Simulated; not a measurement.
PPt: what symmetry allows forces and stress to be

```xyz
4
Lattice="3.9380 0.0000 0.0000 -1.9690 3.4104 0.0000 0.0000 0.0000 6.5895" Properties=species:S:1:pos:R:3 pbc="T T T"
P     1.9690    1.1368    2.9454
P     0.0000    2.2736    0.1122
Pt    1.9690    1.1368    6.0906
Pt    0.0000    2.2736    2.3833
```

All numbers below come from an electronic-structure code, DFT PBE, scalar-relativistic, plane waves, PAW.

Cutoff 420 eV; k points 12×12×6 on the computed 4-atom cell (Γ-centred); Gaussian smearing, width 0.10 eV; no spin polarisation.

This distorted cell has space group P3m1, with 6 operations.

Problem. Without a calculation: in which directions can each atom feel a force?

Solution. A force must be left unchanged by every operation that keeps its atom in place, so it lies in the space that those operations leave fixed. Atoms that the group maps onto each other feel forces of one size.
| atom | site symmetry | operations at the site | equivalent to atom | allowed force (Cartesian) |
| --- | --- | --- | --- | --- |
| P1 | 3m. | 6 | 1 | along (0.00, 0.00, 1.00) |
| P2 | 3m. | 6 | 2 | along (0.00, 0.00, 1.00) |
| Pt3 | 3m. | 6 | 3 | along (0.00, 0.00, 1.00) |
| Pt4 | 3m. | 6 | 4 | along (0.00, 0.00, 1.00) |

That leaves 4 independent force components of 12, tied by 1 condition that the forces sum to zero, so 3 remain. A relaxation in this cell that keeps the symmetry moves the atoms in these directions alone.

Problem. And the stress tensor?

Solution. It must be invariant under the point group, which leaves 2 independent components: yz, xz, xy vanish; xx = yy.

Problem. Do the computed values obey this?

Solution. Yes. Forces (eV/Å):
```
P1   0.000  0.000  0.627
P2   0.000  0.000 -0.776
Pt3  0.000  0.000 -0.312
Pt4  0.000  0.000  0.462
```

Stress (GPa, compression positive, xx yy zz yz xz xy): -7.08 -7.08 -3.36 0.00 0.00 0.00. The program imposes the same operations on density, forces and stress, so this confirms the analysis and is no independent test of the calculation.

Spin–orbit coupling is left out, which can shift energies with elements as heavy as these.

Timing: the PBE single point behind this (4 atoms in its input) took 11 s of wall time on one thread (processor not recorded). The program was a development build.
